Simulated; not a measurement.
Problem. Monolayer Sc2NS2 (M2XT2 MXene (fcc sites)-type, P-3m1 in the vacuum cell, 5 atoms) is relaxed with DFT-r²SCAN+D4 with PAW potentials. What in-plane lattice and thickness result?

Solution. a = 3.321 Å; 5.84 Å between the outermost nuclei.

Electronic character: metallic. Work function: 7.17 eV. Bader charges: S -0.88, Sc +1.83, N -1.89 e.

The layer was typed in or built on a layer type; whether it exists free-standing was not checked. The cell was relaxed with r²SCAN+D4 under the symmetry of its start; whether a distortion lowers the energy is not shown. The workflow began spin-polarised and lost its moments.

Potentials: the later of the program's two PAW sets.
